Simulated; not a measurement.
InSb:
```
CELL_PARAMETERS angstrom
      4.59730     0.00000     0.00000
     -2.29865     3.98138     0.00000
      0.00000     0.00000     7.56568
ATOMIC_POSITIONS crystal
  In 0.33333 0.66667 0.00044
  Sb 0.33333 0.66667 0.37456
  In 0.66667 0.33333 0.50044
  Sb 0.66667 0.33333 0.87456
```

Relaxed with PBEsol. Special points in fractions of this cell's reciprocal vectors: Γ (0.000, 0.000, 0.000); M (0.500, 0.000, 0.000); K (0.333, 0.333, 0.000); A (0.000, 0.000, 0.500); L (0.500, 0.000, 0.500); H (0.333, 0.333, 0.500).

### Question
List the band energies nearest the Fermi level at these points for PBEsol in a plane-wave PAW code.

### Answer
In eV from the Fermi level; about four levels below and three above (degenerate sets whole), none deeper than 8.9 eV; points with the same levels are listed once.

```csv
k,below,above
Γ,-0.38 -0.12 0.00 0.00,0.22 2.77 2.77
M,-3.32 -2.26 -1.94 -1.04,1.04 1.56 3.18
K,-3.60 -2.48 -2.48 -2.27,1.97 3.50 3.50
A,-0.61 -0.61 -0.61 -0.61,0.79 0.79 3.47 3.47 3.47 3.47
L,-1.85 -1.85 -1.75 -1.75,0.89 0.89 2.41 2.41
H,-3.06 -3.06 -1.48 -1.48,1.49 1.49 3.91 3.91
```

Space group P6_3mc (wurtzite). The start of the workflow was typed in or built on a structure type; neither database checked (COD, Materials Project) lists it. It is not the phase usual at ambient conditions (space group No. 216). Symmetry was held in the PBEsol relaxation; of distortions, only those at the zone centre were tested. The Fermi level of a semimetal is unsure by some 0.05 eV on such meshes. Scalar-relativistic: spin–orbit coupling is off unless named, which matters more the heavier the elements.

Potentials: the earlier of the program's two PAW sets. The files were generated under PBE; for other functionals the program regenerates the frozen cores, and for LDA and PBEsol the local potential too.
